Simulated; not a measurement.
Si in space group Cmcm (No. 63; Si on 8f, Si on 8f, Si on 8f) at seven volumes, PBEsol (plane waves, PAW), shape and atoms relaxed at each. One row is withheld.

```json
[
 {"V (Å³/atom)": "19.622", "P (GPa)": "9.22", "gap on the k-mesh (eV)": "0.21"},
 {"V (Å³/atom)": "20.269", "P (GPa)": "?", "gap on the k-mesh (eV)": "?"},
 {"V (Å³/atom)": "20.916", "P (GPa)": "2.62", "gap on the k-mesh (eV)": "0.34"},
 {"V (Å³/atom)": "21.563", "P (GPa)": "0.00", "gap on the k-mesh (eV)": "0.39"},
 {"V (Å³/atom)": "22.210", "P (GPa)": "-2.24", "gap on the k-mesh (eV)": "0.45"},
 {"V (Å³/atom)": "22.857", "P (GPa)": "-4.16", "gap on the k-mesh (eV)": "0.50"},
 {"V (Å³/atom)": "23.504", "P (GPa)": "-5.78", "gap on the k-mesh (eV)": "0.55"}
]
```

Fit the shown pressures and predict the withheld one.

P = (3/2)B₀(x^(7/2) − x^(5/2))[1 + (3/4)(B′ − 4)(x − 1)] with x = (V₀/V)^(2/3). Least squares on the six rows gives V₀ = 21.563 Å³/atom, B₀ = 80.3 GPa, B′ = 4.15. At V = 20.269, x = 1.0421 and P = 5.65 GPa. The run itself gave 5.68 GPa.

Do the same for the gap.

A parabola in y = ln(V/V₀) gives E_g = 0.39 + (1.9)y + (-1)y² eV; at y = -0.0619 that is 0.27 eV. The run gave 0.27 eV.

The first step of the workflow began from a Materials Project structure, measured or hypothetical; the Crystallography Open Database copy checked does not list it. It is not the phase usual at ambient conditions (space group No. 227). The PBEsol relaxation kept the symmetry of its start; whether a distortion lowers the energy is not shown.

Potentials: the later of the program's two PAW sets.
